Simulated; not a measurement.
Ag$_{2}$O in space group Pn-3m (No. 224; Ag on 4c, O on 2a) at seven volumes, HSE06 in a plane-wave PAW code, scaled uniformly. One row is withheld.

| V (Å³/atom) | P (GPa) | gap on the k-mesh (eV) |
|---|---|---|
| 16.673 | 8.78 | 1.28 |
| 17.222 | 5.30 | 1.21 |
| 17.772 | 2.42 | 1.16 |
| 18.322 | 0.02 | 1.11 |
| 18.871 | -1.96 | 1.07 |
| 19.421 | -3.61 | 1.03 |
| 19.971 | ? | ? |

Q: Fit the shown pressures and predict the withheld one.

A: P = (3/2)B₀(x^(7/2) − x^(5/2))[1 + (3/4)(B′ − 4)(x − 1)] with x = (V₀/V)^(2/3). Least squares on the six rows gives V₀ = 18.328 Å³/atom, B₀ = 72.4 GPa, B′ = 5.22. At V = 19.971, x = 0.9444 and P = -4.97 GPa. The run itself gave -4.97 GPa.

Q: Do the same for the gap.

A: A parabola in y = ln(V/V₀) gives E_g = 1.11 + (-1.5)y + (3)y² eV; at y = 0.0859 that is 1.00 eV. The run gave 1.00 eV.

Symmetry was held in the HSE06 relaxation. No spin polarisation was allowed. Spin–orbit coupling is left out wherever it is not named.

Potentials: the later of the program's two PAW sets.
